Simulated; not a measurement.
An input:

Input:
```yaml
crystal:
  lattice:
    - [0.0, 2.6816642509, 2.6816642509]
    - [2.6816642509, 0.0, 2.6816642509]
    - [2.6816642509, 2.6816642509, 0.0]
  atoms:
    - { symbol: Ir, position: [0.0, 0.0, 0.0] }
    - { symbol: Zr, position: [0.5, 0.5, 0.5] }
kpoints:
  mp_grid: { grid: [13, 13, 13] }
basis: { xc_grid: 2 }
hamiltonian:
  xc: pbesol
  pseudopotentials: { paw: { folder: ./paw }, kind: paw }
scf:
  occupations: { method: gaussian, width: 0.1 }
relax:
  f_tol: 0.002
  max_steps: 60
  cell: { stress_tol: 0.015 }
output: { eigenvalues: true }
```

### Question
How many symmetry operations and irreducible k-points will the run report?

### Answer
48 operations, 84 of 2197 k-points.

### Question
With a cutoff of 420 eV, how many plane waves at Γ?

### Answer
749.

It took very roughly 26 core-seconds on shared server cores.

Space group Fm-3m (rock salt). The start of the workflow was typed in or built on a structure type; neither database checked (COD, Materials Project) lists it. COD files the formula under space group No. 221. Whether it is the stable phase at ambient conditions was not checked. The PBEsol relaxation kept the symmetry of its start; its stability against distortions is not shown here. No spin polarisation was allowed. Spin–orbit coupling is left out wherever it is not named.

Potentials: the earlier of the program's two PAW sets. The files were generated under PBE; for other functionals the program regenerates the frozen cores, and for LDA and PBEsol the local potential too.

The program is a plane-wave DFT code.
